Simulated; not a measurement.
**Is this Al3W stable against decomposition?**

Method: DFT PBE, scalar-relativistic, plane waves, PAW. All cells share a 420 eV cutoff and Γ-centred k meshes spaced at most about 0.3 Å⁻¹ (about 0.25 or finer for metals, 2π included). No spin polarisation.

Energies over the elements count from the elements' standard structures at the same level, with no fitted energy shifts.

These are static total energies at zero pressure. Spin–orbit coupling, which can matter for W, is left out.

The competitors are the elements and 4 reference phases of this chemical system (from databases or known types: Al12W, Al2W, Al4W, Al5W), relaxed at the same level; other known phases may be missing.

The candidate was reached from: HgPb3 type (P4/mmm).

```
Al W
1.0
     3.40983    0.00000    0.00000
     0.00000    3.40983    0.00000
     0.00000    0.00000    5.42087
Al W
3 1
Direct
  0.50000 0.50000 0.24002
  0.50000 0.50000 0.75998
  0.00000 0.00000 0.50000
  0.00000 0.00000 0.00000
```

The lowest competing mixture at this composition:

```csv
phase,space group,source,share of atoms,ΔE_f (eV/atom)
W,-,element,0.1000,0.000
Al5W,P6_322 (No. 182),Materials Project,0.9000,-0.154
```

Question: What are the hull's energy here, the candidate's formation energy and its margin?

Answer: The hull lies at -0.139 eV/atom, the weighted sum of the last column. The candidate has -0.038 eV/atom, which is 101 meV/atom above it. The candidate matches no cell in the subsets of the Crystallography Open Database and the Materials Project at hand. It is metastable at best. Whether it is a true minimum wasn't tested by phonons.
